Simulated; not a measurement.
Values for one crystal, relaxed and computed with r²SCAN in a plane-wave PAW code; other levels are named.

| Quantity | Value |
|---|---|
| Volume per atom | 26.38 Å³ |
| Electronic character | metallic (no gap) |
| Gap with spin–orbit coupling | none (metallic) |
| Density of states at the Fermi level | 0.63 states/eV per atom (mean over ±0.08 eV) |
| Pressure derivative B′ | 4.3 |
| Formation energy from the elements (no fitted shifts) | -721 meV/atom |
| Bulk modulus (Birch–Murnaghan fit) | 50.3 GPa |

**Question.** Which of these materials gives this?
(A) YbSn, L1₀ or tetragonal B2
(B) TiAl, L1₀ or tetragonal B2
(C) YbAg, CsCl type
(D) CoSn, P6/mmm (Co on 3f, Sn on 1a, Sn on 2d)

**Answer.** A, YbSn, L1₀ or tetragonal B2

Space group P4/mmm (L1₀ or tetragonal B2). The workflow started from an entry of the Crystallography Open Database (COD). Its standing as an ambient phase is unchecked. The r²SCAN relaxation kept the symmetry of its start; its stability against distortions is not shown here. The workflow began spin-polarised and lost its moments. The cell computed holds one magnetic atom, so no antiferromagnetic order was within reach. The 4f shell is in the valence. No Hubbard U is applied. The references are the lowest solids computed at this level, not always the standard phases. Scalar-relativistic: spin–orbit coupling is off unless named, which matters more the heavier the elements.

Potentials: the later of the program's two PAW sets.
